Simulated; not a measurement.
SiO2 (space group Imma)

```
CELL_PARAMETERS angstrom
     -2.63190     4.78877     4.45920
      2.63190    -4.78877     4.45920
      2.63190     4.78877    -4.45920
ATOMIC_POSITIONS crystal
  Si 0.92916 0.84466 0.08449
  Si 0.07084 0.15534 0.91551
  Si 0.26017 0.84466 0.41551
  Si 0.73983 0.15534 0.58449
  O  0.13101 0.88101 0.25000
  O  0.86899 0.11899 0.75000
  O  0.79178 0.50000 0.79178
  O  0.20822 0.50000 0.20822
  O  0.20822 0.00000 0.70822
  O  0.79178 0.00000 0.29178
  O  0.00000 0.00000 0.00000
  O  0.50000 0.00000 0.50000
```

The slice is a (010) plane (indices of the conventional cell) through the point (0.260, 0.845, 0.415) (fractional), spanned by u = [011] and v = [110] in vectors of this cell: u (5.26 Å) and v (8.92 Å, at 90° to u). It covers one period; positions are fractions (u, v).

The numbers are results of PBEsol (plane waves to 420 eV, PAW, scalar-relativistic), not measurements. k mesh 6×6×6. Inside the PAW spheres the values are not all-electron values, and peaks at nuclei hang on which shells count as valence. SiO2 was relaxed with its symmetry unable to fall. This structure of SiO2 comes from the Materials Project and wasn't matched to a measured cell, so whether it has been observed is unchecked; the measured ambient cells at hand have space group No. 92 or 136 or 152 or 180.

Question: Predict the map of the electrostatic potential energy of an electron, from the cell's mean on the slice.

Answer: 
```
|xxxxxx  xx  ==++====++==  xx  xxxx|
|xx    xxxxxx            xxxxxx    |
|      xxxxxxxx        xxxxxxxx    |
|::----  xxxx  xxxxxxxx  xxxx  ==--|
|######++--    xxxxxxxx    --++####|
|%%%%%%##++    xxxxxxxx    ++##%%%%|
|@@@@%%%%++      xxxx      ++%%%%@@|
|@@@@%%%%##==            ==##%%%%@@|
|@@@@@@%%%%##++..    ..++##%%%%@@@@|
|@@@@@@@@@@%%##++----++##%%@@@@@@@@|
|@@@@@@@@@@@@%%##****##%%@@@@@@@@@@|
|@@@@@@@@@@@@@@%%%%%%%%@@@@@@@@@@@@|
|@@@@@@@@@@@@%%%%####%%%%@@@@@@@@@@|
|@@@@@@@@@@@@%%########%%@@@@@@@@@@|
|@@@@@@@@@@@@%%########%%@@@@@@@@@@|
|%%@@@@@@@@@@@@%%####%%@@@@@@@@@@@@|
|%%%%%%@@@@@@@@@@%%%%@@@@@@@@@@%%%%|
|####%%@@@@@@@@@@@@@@@@@@@@@@@@%%##|
|**##%%%%@@@@@@@@@@@@@@@@@@@@@@%%##|
|####%%%%@@@@@@@@@@@@@@@@@@@@@@%%##|
|##%%%%@@@@@@@@@@@@@@@@@@@@@@@@%%%%|
|**##%%@@@@@@@@@@@@@@@@@@@@@@@@%%##|
|++++##%%@@@@@@@@@@@@@@@@@@@@%%##++|
|  ::==##%%%%@@@@@@@@@@@@%%%%##==::|
|      --**%%%%@@@@@@@@%%%%**--    |
|xx      ==##%%@@@@@@@@%%##==      |
|xxxxxx  ::**%%%%%%%%%%%%**::  xxxx|
|xxxxxx  ..++############++..  xxxx|
```
Scale: ten equal steps from -2.00 (start of ' ') to 6.01 (end of '@'), in the order ' .:-=+*#%@'. Values: electrostatic potential energy of an electron, from the cell's mean, in eV. The map has 17 points along u (two characters each, u = 0 at the left) and 28 along v (v = 0 in the bottom row). Points within 0.7 Å of a nucleus are blanked (x), as the pseudised field means little there. Values under -2 eV are set to -2. The zero, the cell's mean, hangs on the PAW cores.
